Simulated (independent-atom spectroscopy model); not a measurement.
## SrSi₃Au: electron backscattering and penetration

Material: SrSi₃Au, density 6.31 g/cm³ (from a DFT-relaxed cell). Monte Carlo simulation with 6000 electron tracks, free-atom Dirac elastic cross sections and the Joy-Luo stopping power; no straggling, secondaries or channelling.

Input settings:

```yaml
task: "sem"
elements: ["Sr", "Si", "Au"]
counts: [1, 3, 1]
density: 6.31   # g/cm^3
beam_energy: [3, 5, 20]   # keV
tilt: 45   # deg
```

Beam tilt 45° from the normal.

```csv
beam (keV),backscatter coefficient,mean exit energy / beam energy,depth holding 99 % of tracks (nm),median deposition depth (nm),radius holding 90 % of exits (nm)
3,0.43,0.73,78,20,44
5,0.45,0.74,170,43,93
20,0.47,0.78,1400,400,800
```

Run: 0.66 s of CPU time on 1 thread of Intel(R) Xeon(R) Processor @ 2.60GHz (shared host), peak memory 0.87 GiB.
